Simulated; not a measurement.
Relaxed NbN (space group P6_3/mmc):

```yaml
crystal:
  lattice:
    - [5.89421, 0.00000, 0.00000]
    - [-1.47355, 2.55227, 0.00000]
    - [0.00000, 0.00000, 11.08981]
  atoms:
    - { symbol: Nb, position: [0.33333, 0.33333, 0.87820] }
    - { symbol: Nb, position: [0.83333, 0.33333, 0.87820] }
    - { symbol: Nb, position: [0.16667, 0.66667, 0.12180] }
    - { symbol: Nb, position: [0.66667, 0.66667, 0.12180] }
    - { symbol: Nb, position: [0.16667, 0.66667, 0.37820] }
    - { symbol: Nb, position: [0.66667, 0.66667, 0.37820] }
    - { symbol: Nb, position: [0.33333, 0.33333, 0.62180] }
    - { symbol: Nb, position: [0.83333, 0.33333, 0.62180] }
    - { symbol: N, position: [0.00000, 0.00000, 0.00000] }
    - { symbol: N, position: [0.50000, 0.00000, 0.00000] }
    - { symbol: N, position: [0.00000, 0.00000, 0.50000] }
    - { symbol: N, position: [0.50000, 0.00000, 0.50000] }
    - { symbol: N, position: [0.33333, 0.33333, 0.25000] }
    - { symbol: N, position: [0.83333, 0.33333, 0.25000] }
    - { symbol: N, position: [0.16667, 0.66667, 0.75000] }
    - { symbol: N, position: [0.66667, 0.66667, 0.75000] }
```

The atoms are displaced by Q × the pattern below (from a DFPT mode at M = (0.5, 0.0, 0.0), largest move 1; Q in Å), at fixed cell. (q is in reciprocal vectors of the primitive cell; the cell shown is doubled to hold the pattern.)

| atom | x | y | z |
|---|---|---|---|
| Nb1 | 0.826 | 0.477 | 0.299 |
| Nb2 | -0.826 | -0.477 | -0.299 |
| Nb3 | -0.826 | -0.477 | -0.299 |
| Nb4 | 0.826 | 0.477 | 0.299 |
| Nb5 | 0.826 | 0.477 | -0.299 |
| Nb6 | -0.826 | -0.477 | 0.299 |
| Nb7 | -0.826 | -0.477 | 0.299 |
| Nb8 | 0.826 | 0.477 | -0.299 |
| N9 | 0.072 | 0.042 | -0.819 |
| N10 | -0.072 | -0.042 | 0.819 |
| N11 | -0.072 | -0.042 | -0.819 |
| N12 | 0.072 | 0.042 | 0.819 |
| N13 | 0.000 | 0.000 | -0.589 |
| N14 | 0.000 | 0.000 | 0.589 |
| N15 | 0.000 | 0.000 | 0.589 |
| N16 | 0.000 | 0.000 | -0.589 |

These are LDA (plane waves to 420 eV, PAW, scalar-relativistic) values and carry that method's errors. k mesh 9×18×5 (Γ-centred), Fermi-Dirac smearing 0.05 eV. E stands for the smeared free energy. With partly filled bands, energies and forces of such displacements shift with the k mesh and the smearing. NbN is run without spin polarisation. NbN was relaxed with its symmetry unable to fall. The zero of ΔE is the undisplaced structure. The last digit holds for this mesh only.

```csv
Q (Å),ΔE (meV/cell)
-0.1760,withheld
-0.1467,51.4
-0.1173,-35.2
-0.0880,-57.3
-0.0587,-40.8
-0.0293,-12.9
0.0000,0.0
0.0293,-12.9
0.0587,-40.8
0.0880,-57.3
0.1173,-35.2
0.1467,51.4
0.1760,withheld
```

Task: Fit an even polynomial form (powers 2, 4, 6) to the given rows and predict ΔE at Q = -0.1760.

Result: Least squares on the 11 given rows: ΔE = (-15380)·Q² + (1125000)·Q⁴ + (-1.394e7)·Q⁶, in meV/cell with Q in Å; root-mean-square residual 0.51 meV/cell. At -0.1760 the fit gives 188.7 meV/cell; the calculation gives 247.9 meV/cell, so the extrapolation is off by -59.2 (-23.9 %). The quadratic term alone would give -476.4 meV/cell: it is negative, as the undisplaced cell is unstable along this move.

(A displaced cell: forces are minus the slopes of the energy, force constants its curvatures, and phonons follow from these.)
